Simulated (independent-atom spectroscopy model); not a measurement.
X-ray reflectivity of Al / GaN

Calculated: specular X-ray reflectivity by Parratt recursion with Névot-Croce roughness and Henke factors; no beam divergence or background; θ is the grazing angle of incidence, not 2θ. Photon energy 6930.3 eV; layers from the top.

```
layer  density (g/cm³)  thickness (nm)  roughness of its top (nm)
   Al              2.6            8.58                       0.91
  GaN             6.15       substrate                       0.33
```

| θ (°) | log₁₀ R |
| --- | --- |
| 0.1 | -0.01 |
| 0.15 | -0.01 |
| 0.2 | -0.02 |
| 0.25 | -0.03 |
| 0.3 | -0.05 |
| 0.35 | -0.09 |
| 0.4 | -0.66 |
| 0.45 | -1.55 |
| 0.5 | -1.67 |
| 0.55 | -1.73 |
| 0.6 | -1.84 |
| 0.65 | -1.99 |
| 0.7 | -2.19 |
| 0.75 | -2.45 |
| 0.8 | -2.77 |
| 0.85 | -3.17 |
| 0.9 | -3.63 |
| 0.95 | -3.82 |
| 1 | -3.65 |
| 1.05 | -3.48 |
| 1.1 | -3.40 |
| 1.15 | -3.39 |
| 1.2 | -3.44 |
| 1.25 | -3.54 |
| 1.3 | -3.68 |
| 1.35 | -3.87 |
| 1.4 | -4.08 |
| 1.45 | -4.30 |
| 1.5 | -4.44 |
| 1.55 | -4.48 |
| 1.6 | -4.44 |
| 1.65 | -4.41 |
| 1.7 | -4.40 |
| 1.75 | -4.42 |
| 1.8 | -4.47 |
| 1.85 | -4.55 |
| 1.9 | -4.65 |
| 1.95 | -4.76 |
| 2 | -4.86 |
| 2.05 | -4.96 |

The reflectivity stays below one half from 0.4° on. Away from its ends the grid shows 2 minima deeper than 0.02 in log₁₀ R, and log₁₀ R is -5.0 at 2.05°.
